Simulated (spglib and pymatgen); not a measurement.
Film: ScS, Fm-3m (No. 225), a = b = c = 5.2176 Å, α = β = γ = 90.00°.

Substrate: MgO, Fm-3m (No. 225), a = b = c = 4.1940 Å, α = β = γ = 90.00°; face (001).

Question: How well do low-index faces of ScS match MgO (001)? Give a small common cell within about 3 % in length and 1 % in angle.

Answer: Several could match; the one computed here: lattice matching after Zur and McGill, cells up to 250 Å², about 3 % in length and 1 % in angle, strain as put on the film; geometry alone, chemistry at the interface ignored.

```json
[
 {"film face": "(001)", "film meshes": "5", "substrate meshes": "8", "area (Å²)": "70.4", "side 1 (Å)": "8.39", "side 2 (Å)": "8.39", "angle (°)": "90.0", "strain 1 (%)": "+1.7", "strain 2 (%)": "+1.7"},
 {"film face": "(110)", "film meshes": "7", "substrate meshes": "15", "area (Å²)": "131.9", "side 1 (Å)": "8.90", "side 2 (Å)": "15.12", "angle (°)": "78.7", "strain 1 (%)": "-1.6", "strain 2 (%)": "-0.6"},
 {"film face": "(111)", "film meshes": "16", "substrate meshes": "21", "area (Å²)": "184.7", "side 1 (Å)": "12.58", "side 2 (Å)": "15.97", "angle (°)": "66.8", "strain 1 (%)": "-1.6", "strain 2 (%)": "-0.7"},
 {"film face": "(211)", "film meshes": "4", "substrate meshes": "15", "area (Å²)": "131.9", "side 1 (Å)": "8.90", "side 2 (Å)": "14.83", "angle (°)": "90.0", "strain 1 (%)": "-1.6", "strain 2 (%)": "+0.5"}
]
```

MgO: Coordinates from mp-1265 of the Materials Project (computed, not measured).

The structure is the DFT-relaxed one (GGA, GGA+U or r2SCAN) of Materials Project entry mp-1476. (spglib and pymatgen; tolerance 0.01 Å.)
